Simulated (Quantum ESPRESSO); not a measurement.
Li₂SnF₆, space group P-31m (No. 162):

```xyz
9
Lattice="4.9586 0.0000 0.0000 -2.4793 4.2943 0.0000 0.0000 0.0000 4.4473" Properties=species:S:1:pos:R:3 pbc="T T T"
Li     2.4793     1.4314     2.2236
Li     0.0000     2.8629     2.2236
Sn     0.0000     0.0000     0.0000
F      0.8177     1.4163     1.1336
F      1.6616     2.8780     3.3137
F      3.3232     0.0000     1.1336
F      1.6354     0.0000     3.3137
F     -1.6616     2.8780     1.1336
F     -0.8177     1.4163     3.3137
```
The cell was made here from a computed Materials Project entry: strained by -2 % along the unique axis and by +1 % across it, atoms relaxed (PBE without dispersion, pw.x of a modified build of Quantum ESPRESSO, symmetry kept). The parent is Li2SnF6 in P-31m; whether this form has been observed was not checked. Stability against distortions was not tested.

```json
[
 {"site": "Li", "Wyckoff letter": "d", "site symmetry": "32"},
 {"site": "Sn", "Wyckoff letter": "a", "site symmetry": "-3m"},
 {"site": "F", "Wyckoff letter": "k", "site symmetry": "m"}
]
```

Cores are frozen. Against all-electron runs on small test molecules, this scheme's |Vzz| missed by −6 to +4 % (−29 % in KF) on F.

Question: Where does symmetry force the field gradient to vanish or to be axial, and what does the PAW reconstruction of the field gradient on a scalar-relativistic PBE ground state (Quantum ESPRESSO, JTH datasets) give?

Answer: 
| site | by symmetry | Vzz (a.u.) | η_Q |
|---|---|---|---|
| Li | axial, η = 0 (an axis of order 3 or more) | under 0.02 | – |
| Sn | axial, η = 0 (an axis of order 3 or more) | under 0.02 | – |
| F | η is free | 1.319 | 0.21 |
